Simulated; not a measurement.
RuW in space group P-6m2 (No. 187; Ru on 1b, W on 1e) at seven volumes, plane-wave PAW LDA, shape and atoms relaxed at each. One row is withheld.

```csv
V (Å³/atom),P (GPa)
12.988,39.43
13.416,24.12
13.844,11.09
14.272,0.00
14.701,?
15.129,-17.42
15.557,-24.20
```

Task: Fit the shown pressures and predict the withheld one.

Result: Third-order Birch–Murnaghan: P = (3/2)B₀(x^(7/2) − x^(5/2))[1 + (3/4)(B′ − 4)(x − 1)] with x = (V₀/V)^(2/3). Least squares on the six rows gives V₀ = 14.273 Å³/atom, B₀ = 339.6 GPa, B′ = 4.40. At V = 14.701, x = 0.9805 and P = -9.40 GPa. The run itself gave -9.42 GPa.

The workflow started from a Materials Project entry (that database holds measured and hypothetical structures alike); the Crystallography Open Database copy checked does not list it. With Ru and W taken as one species the cell has the higher symmetry P6_3/mmc, so it may be an ordered model of a mixed-site phase. Whether it is the stable phase at ambient conditions was not checked. The LDA relaxation kept the symmetry of its start; its stability against distortions is not shown here. No spin polarisation was allowed. Scalar-relativistic: spin–orbit coupling is off unless named, which matters more the heavier the elements.

Potentials: the later of the program's two PAW sets.
